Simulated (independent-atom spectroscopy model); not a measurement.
Simulated ion backscattering from a thin film (Rutherford cross sections with L'Ecuyer screening, mean atomic weights, no energy loss or resonances); ideal resolution, and atoms about as light as the ion give no peak. Conditions: 1.5 MeV ⁴He ions, scattering angle 160°.

Q: Which composition gives this spectrum?

```
energy (keV)  relative intensity
         556                 6.0
        1112                15.0
        1353               100.0
```

In this model the signal per atom, relative to the largest, is 0.0150 for the peak at 556, 0.150 for the peak at 1112, 1.00 for the peak at 1353.

A. SmCrO₃
B. Sm₃Cr₂O₂
C. Sm₂CrO₄
D. SmCrO₄

A: D. Assignments: 556 O, 1112 Cr, 1353 Sm. Intensity over signal per atom gives O 6.0/0.0150 ≈ 400, Cr 15.0/0.150 ≈ 100, Sm 100.0/1.00 ≈ 100, in the ratio 4 : 1 : 1.
